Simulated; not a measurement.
# Does relaxation matter for the field gradients of MoS2 with La replacing Mo?

Start: a supercell of MoS2 (space group P6_3/mmc) built from an entry of the Crystallography Open Database (COD), with all atoms left at the host's positions.

Space group P-6m2 (No. 187); a = 9.5070, c = 12.3240 Å, γ = 120.00°.

```csv
site,Wyckoff,site symmetry,x,y,z
La,1a,-6m2,0.0000,0.0000,0.0000
Mo2,6l,m..,0.0000,0.3333,0.0000
Mo6,1c,-6m2,0.3333,0.6667,0.0000
Mo8,1e,-6m2,0.6667,0.3333,0.0000
Mo10,3k,mm2,0.1111,0.8889,0.5000
Mo12,3k,mm2,0.1111,0.5556,0.5000
Mo14,3k,mm2,0.4444,0.2222,0.5000
S19,2g,3m.,0.0000,0.0000,0.3730
S20,12o,1,0.0000,0.3333,0.3730
S24,2h,3m.,0.3333,0.6667,0.3730
S26,2i,3m.,0.6667,0.3333,0.3730
S28,6n,.m.,0.1111,0.8889,0.8730
S30,6n,.m.,0.1111,0.5556,0.8730
S32,6n,.m.,0.4444,0.2222,0.8730
```

One atom of each set is listed.

The numbers come from a DFT calculation (PBE, plane waves and PAW, scalar-relativistic, 420 eV cutoff, Γ-centred 3×3×2 k-points, Fermi–Dirac smearing 0.01 eV, cell charge -1).

The largest force at the start is 3.9 eV/Å. Relaxing the ions at fixed cell moves them by 0.296 Å at most (atom 29, S) and 0.104 Å rms.

```
site  moved (Å)              first shell before               first shell after  V_zz before (10²¹ V/m²)  η before
  La      0.000                   6 S at 2.41 Å                   6 S at 2.69 Å                     41.9      0.00
 Mo2      0.089                   6 S at 2.41 Å              6 S at 2.36–2.42 Å                     6.13      0.65
 Mo6      0.000                   6 S at 2.41 Å                   6 S at 2.41 Å                    -5.91      0.00
 Mo8      0.000                   6 S at 2.41 Å                   6 S at 2.40 Å                    -5.89      0.00
Mo12      0.001                   6 S at 2.41 Å                   6 S at 2.41 Å                    -7.42      0.00
Mo14      0.002                   6 S at 2.41 Å                   6 S at 2.41 Å                    -7.42      0.01
 S24      0.003                  3 Mo at 2.41 Å                  3 Mo at 2.41 Å                    -5.05      0.00
 S28      0.296  2 Mo at 2.41 Å, 1 La at 2.41 Å  2 Mo at 2.41 Å, 1 La at 2.69 Å                    -6.21      0.54
 S30      0.029                  3 Mo at 2.41 Å             3 Mo at 2.36–2.41 Å                    -5.14      0.06
 S32      0.027                  3 Mo at 2.41 Å             3 Mo at 2.40–2.42 Å                    -4.63      0.12
```

Question: How do the gradients change?

Answer: 

```json
{"site": "La", "V_zz after": "-6.05", "η after": "0.00", "change of V_zz": "-47.94"}
{"site": "Mo2", "V_zz after": "-7.19", "η after": "0.81", "change of V_zz": "–"}
{"site": "Mo6", "V_zz after": "-4.76", "η after": "0.00", "change of V_zz": "+1.15"}
{"site": "Mo8", "V_zz after": "-7.34", "η after": "0.00", "change of V_zz": "-1.45"}
{"site": "Mo12", "V_zz after": "-7.59", "η after": "0.00", "change of V_zz": "-0.17"}
{"site": "Mo14", "V_zz after": "-7.57", "η after": "0.02", "change of V_zz": "-0.15"}
{"site": "S24", "V_zz after": "-5.19", "η after": "0.00", "change of V_zz": "-0.14"}
{"site": "S28", "V_zz after": "-9.49", "η after": "0.40", "change of V_zz": "-3.28"}
{"site": "S30", "V_zz after": "-4.70", "η after": "0.20", "change of V_zz": "+0.44"}
{"site": "S32", "V_zz after": "-5.51", "η after": "0.02", "change of V_zz": "-0.88"}
```

The largest change of V_zz along a kept axis is on La, from 41.9 to -6.05. In per cent, |V_zz| changes by -20 to +25 on Mo, -9 to +53 on S (all sites that start above 2, bar those whose gradient vanishes or changes sign or whose main axis turns by over 40°). On S32 V_xx and V_yy change places (or their axes turn by over 50°), so the two values of η hide a larger change. V_zz changes sign on La (same axis). On Mo2 the largest principal value lies along another axis in the second run, so the two V_zz can't be compared directly. The table leaves out 4 of the 14 sites, with |V_zz| up to 7.64; their tensors move by 0.12 at most along any direction. The statements above cover all sites. The host's own positions weren't relaxed first, so part of the change far from the defect can be the host's relaxation.

The run isn't spin-polarised, and a state with spin may lie lower. The defect repeats with the cell of 54 atoms, so it feels its images: sites between two images don't show the values beside a lone defect, and zeros or small values of η there can come from the images' arrangement. Mo and S carry a gradient in the pure host already, so the values there aren't the defect's effect alone. A uniform background compensates the cell's charge. The defect cell has no gap above 0.1 eV on its mesh, so the values can hang on the smearing and the k-mesh. Without spin–orbit coupling (the program notes it for La and Mo) the gradients can shift by some per cent, and by up to a factor of two as the program warns.
Before: The cell keeps the host's lattice, and with the defect in it the PBE pressure is 6 GPa (in a charged cell this depends on the convention for the mean potential). The neighbours have not yet relaxed around the defect (largest force 3.9 eV/Å), so the values at and beside it are those of a strained start, not of the defect in a real crystal.
After: The relaxation keeps the site symmetry -6m2 of the start, so the impurity can't leave its site; a distortion that would localise the partly filled state isn't explored. The cell keeps the host's lattice, and with the defect in it the PBE pressure is 5 GPa (in a charged cell this depends on the convention for the mean potential).

Time and hardware: of two timed runs behind this (inputs of 54 atoms), the shorter took 2.7 min of wall time and the longer 8.3 min, on 4 threads of Arm Neoverse V1. Launch command: `dft run input.yaml --threads 4 --pin off --max-ram 8192MiB --backend cpu --events-out ev --progress --plain --runs-dir out`. The machines were shared, so the times are rough. The program was a development build.
